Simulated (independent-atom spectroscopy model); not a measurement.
**Ce₂Sb: calculated X-ray and electron spectroscopy data**

Density 7.26 g/cm³ (from a cell in the Crystallography Open Database); formula mass 402 g/mol; mass fractions Ce 69.7 %, Sb 30.3 %.

**Electron mean free paths.** Calculated: TPP-2M for λ, Dirac partial waves of free atoms for elastic scattering, and the effective attenuation length L = λ(1 − 0.738 ω), ω being the single-scattering albedo. The TPP-2M gap parameter is set to 0, which shortens the paths if the solid is an insulator. Both formulas are extrapolated above 2 keV.

TPP-2M valence count per formula unit: 23; free-electron plasmon energy 18.6 eV.

| energy (eV) | inelastic λ (nm) | elastic (nm) | transport (nm) | albedo | attenuation length (nm) |
| --- | --- | --- | --- | --- | --- |
| 229 | 0.727 | 0.429 | 1.62 | 0.309 | 0.561 |
| 300 | 0.852 | 0.482 | 1.79 | 0.322 | 0.650 |
| 500 | 1.19 | 0.606 | 2.52 | 0.321 | 0.909 |
| 700 | 1.51 | 0.712 | 3.40 | 0.308 | 1.17 |
| 1000 | 1.97 | 0.853 | 4.90 | 0.286 | 1.55 |
| 4910 | 6.97 | 2.05 | 37.6 | 0.156 | 6.17 |
| 8000 | 10.5 | 2.77 | 76.9 | 0.120 | 9.55 |
| 10000 | 12.6 | 3.18 | 107 | 0.106 | 11.7 |

**X-ray optical constants.** Calculated from Henke scattering factors for independent atoms, n = 1 − δ + iβ; rough below about 100 eV and near edges. The attenuation length counts photoabsorption alone, and no critical angle is given where β exceeds 0.3 δ.

```tsv
hν (eV)	δ	β	attenuation length (μm)	critical angle (°)
676.8	1.148e-03	7.413e-04	0.197	–
710	1.032e-03	6.368e-04	0.218	–
1486.7	4.741e-04	2.302e-04	0.288	–
2984.3	1.288e-04	2.206e-05	1.50	0.920
5414.7	3.716e-05	4.838e-06	3.77	0.494
5850	3.106e-05	6.786e-06	2.49	0.452
6640	2.599e-05	5.873e-06	2.53	0.413
12200	8.422e-06	6.548e-07	12.4	0.235
```

The total electron density is 1.82 per Å³.

**X-ray fluorescence.** Calculated with the Sherman equation for a thick sample under monochromatic light: primary fluorescence only, ideal detector. Only a fixed set of main lines is modelled (Kα, Kβ; from Sc Lℓ, Lη, Lα, Lβ1-4,6,15, Lγ1-3; from Gd Mα and Mβ, which are rough), and Siegbahn partners within 80 eV are merged at their weighted mean. Lines under 1 keV or 0.3 % are left out.

Conditions: 30 keV photons, incidence 60°, take-off 40° from the surface.

```tsv
energy (keV)	assignment	relative intensity	depth (μm)
3.188	Sb Lℓ	0.52	1.2
3.604	Sb Lα1,2	18.6	1.6
3.844	Sb Lβ1	11.0	1.8
3.915	Sb Lβ3,4	12.3	1.9
4.101	Sb Lβ2,15	3.2	2.1
4.289	Ce Lℓ	3.7	1.7
4.349	Sb Lγ1	1.3	1.7
4.600	Sb Lγ2,3	2.2	1.7
4.730	Ce Lη	1.6	1.7
4.838	Ce Lα1,2	100.0	1.8
5.263	Ce Lβ1	75.5	2.2
5.276	Ce Lβ4	22.5	2.2
5.363	Ce Lβ3	35.6	2.3
5.434	Ce Lβ6	1.2	2.3
5.613	Ce Lβ2,15	23.4	2.5
6.054	Ce Lγ1	10.2	1.7
6.335	Ce Lγ2,3	9.7	1.6
```

The depth is the 1/e sampling depth of each line in this geometry.
